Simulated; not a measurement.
Clean, relaxed (111) surface of Sn, space group Fd-3m (No. 227) (top face towards +c; atoms held fixed, by place in the list: 1, 2, 3):

```xyz
6
Lattice="4.6256 0.0000 0.0000 -2.3128 4.0059 0.0000 0.0000 0.0000 25.4977" Properties=species:S:1:pos:R:3 pbc="T T T"
Sn    0.0000    2.6706    8.5000
Sn    0.0000    0.0000    9.4442
Sn    0.0000    0.0000   12.2768
Sn    2.3128    1.3353   13.2271
Sn    2.3128    1.3353   16.1148
Sn    0.0000    2.6706   17.0436
```

These are results of an electronic-structure code, DFT PBEsol, scalar-relativistic, plane waves, PAW, not measurements. Cutoff 420 eV; k points 9×9×1 on the computed 6-atom cell (Γ-centred); Gaussian smearing, width 0.10 eV; no spin polarisation. A dipole correction removes the field between periodic images along c.

F (atom) is adsorbed on the top face, one adsorbate per 18.5 Å², and relaxed from 3 starting sites (fractions of a and b). E_ads counts from the clean slab and the free adsorbate (spin-polarised where it has unpaired electrons); negative means bound. Heights count from the highest slab atom after relaxation. Δφ is the top face's. Δp counts per cell along +c. Bonded neighbours lie within 1.25 times the sum of covalent radii (1.35 for H) and, on that scale, within 12 % of the closest. With the adsorbate the cell is lengthened along c to keep the vacuum.

```
                                                    start ends at E_ads (eV) height (Å) shortest contact  Δφ (eV)  Δp (e·Å)
                                 top (Sn) at (0.33, 0.67) (0.33, 0.67), 1 bonded neighbour (Sn)       -4.66        1.93       F–Sn 1.93 Å    +2.63    -0.273
hollow (Sn-Sn) at (0.00, 0.00), 1.0 Å under the top layer (0.00, 0.00), 1 bonded neighbour (Sn)       -3.71       -1.97       F–Sn 2.30 Å    -0.56    +0.041
                           bridge (Sn-Sn) at (0.00, 0.50) (0.33, 0.67), 1 bonded neighbour (Sn)       -4.66        1.93       F–Sn 1.93 Å    +2.63    -0.273
```


Each end is the local minimum or symmetric point that its start leads to.

For at least one of the starts the bottom face's work function also shifts by over 0.1 eV: the slab is too thin to screen the adsorbate, so the work functions aren't converged with thickness.

Spin polarisation was left out, and a magnetic state may lie lower.

Wall-clock times, where recorded: PBEsol cell relaxation (2 atoms), 22 s on one thread; PBEsol single point, 2.4 min on 4 threads; PBEsol relaxation (4 runs, 6 to 7 atoms), 2 to 8.9 min each on one thread. They ran on various Arm Neoverse and Intel Xeon processors (where recorded). Launch command of the longest: `dft run input.yaml --threads 1 --pin off --max-ram 2560MiB --backend cpu --events-out ev --progress --plain --runs-dir out`. The times give a sense of scale, and aren't a controlled comparison. Some hosts were shared, and the program was a development build.
